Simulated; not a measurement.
ZnInNO:
Space group P3m1 (No. 156); a = b = 3.439 Å, c = 5.398 Å, α = β = 90.00°, γ = 120.00°

```tsv
atom	site	symmetry	x	y	z
In	1b	3m.	0.3333	0.6667	0.5102
Zn	1c	3m.	0.6667	0.3333	0.9967
O	1b	3m.	0.3333	0.6667	0.1110
N	1c	3m.	0.6667	0.3333	0.6320
```

This is the PBEsol-relaxed structure.

### Question
All from plane-wave PAW PBEsol, unless another level is named. Estimate the bulk modulus (Birch–Murnaghan fit).

### Answer
133 GPa.

### Question
And the highest zone-centre frequency?

### Answer
555 cm⁻¹.

The start of the workflow was typed in or built on a structure type; neither database checked (COD, Materials Project) lists it. Its standing as an ambient phase is unchecked. The cell was relaxed with PBEsol under the symmetry of its start; its stability against distortions is not shown here. As this level gives no gap, phonon frequencies hold no LO–TO term and depend on the k-mesh and smearing (Fermi–Dirac, 0.1 eV here).

Potentials: the earlier of the program's two PAW sets. The files were generated under PBE; for other functionals the program regenerates the frozen cores, and for LDA and PBEsol the local potential too.
